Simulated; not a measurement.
AlRu (CsCl type), relaxed and computed with several functionals (plane waves, PAW).

```
functional  a (Å)  ΔH_f (eV/atom)  B₀ by P(V) fit (GPa)
----------  -----  --------------  --------------------
r²SCAN          …               …                     …
PBE         3.004           -0.64                   203
PBEsol      2.976           -0.63                   219
```

Problem. What belongs in the gaps?

Solution. 
- r²SCAN, a (Å): 2.982
- r²SCAN, ΔH_f (eV/atom): -0.72
- r²SCAN, B₀ by P(V) fit (GPa): 221

All cells were relaxed under the symmetry of their starts (and spin orders); stability against distortions was not tested throughout. Rows with no word on spin ran without spin polarisation. Scalar-relativistic: spin–orbit coupling is off unless named, which matters more the heavier the elements.

Potentials: the earlier of the program's two PAW sets. The files were generated under PBE; for other functionals the program regenerates the frozen cores, and for LDA and PBEsol the local potential too.

The program is a plane-wave DFT code.

Formation energies count from the lowest solids of the elements computed at the same level, not from gases.
